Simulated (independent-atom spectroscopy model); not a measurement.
**Electron-excited X-ray lines of Eu₂In**

Material: Eu₂In, density 6.506 g/cm³ (from a cell in the Crystallography Open Database). Calculated thin-foil intensities (RBEB ionisation, xraylib yields and rates) for an ideal detector. Only a fixed set of main lines is modelled (Kα, Kβ; from Sc Lℓ, Lη, Lα, Lβ1-4,6,15, Lγ1-3; from Gd Mα and Mβ, which are rough), and Siegbahn partners within 80 eV are merged at their weighted mean. Lines under 0.5 % are left out.

Conditions: 200 keV beam, spectrum up to 40 keV.

| energy (keV) | assignment | relative intensity |
| --- | --- | --- |
| 2.905 | In Lℓ | 2.0 |
| 3.112 | In Lη | 0.61 |
| 3.286 | In Lα1,2 | 53.3 |
| 3.487 | In Lβ1 | 20.9 |
| 3.559 | In Lβ3,4 | 5.4 |
| 3.714 | In Lβ2,15 | 5.9 |
| 3.922 | In Lγ1 | 2.3 |
| 4.160 | In Lγ2,3 | 1.0 |
| 5.177 | Eu Lℓ | 4.1 |
| 5.817 | Eu Lη | 1.2 |
| 5.843 | Eu Lα1,2 | 100.0 |
| 6.438 | Eu Lβ4 | 6.7 |
| 6.457 | Eu Lβ1 | 44.4 |
| 6.571 | Eu Lβ3 | 9.6 |
| 6.617 | Eu Lβ6 | 0.95 |
| 6.844 | Eu Lβ2,15 | 16.7 |
| 7.484 | Eu Lγ1 | 7.7 |
| 7.784 | Eu Lγ2,3 | 3.9 |
| 24.002 | In Kα2 | 5.5 |
| 24.210 | In Kα1 | 10.4 |
| 27.263 | In Kβ1,3 | 2.9 |
| 27.863 | In Kβ2 | 0.53 |

Q: How do the shares of the listed intensity compare with the atomic fractions?

A: Eu: 63.8 % of the intensity, 66.7 % of the atoms; In: 36.2 % of the intensity, 33.3 % of the atoms. Ionisation cross sections and fluorescence yields differ from line to line.
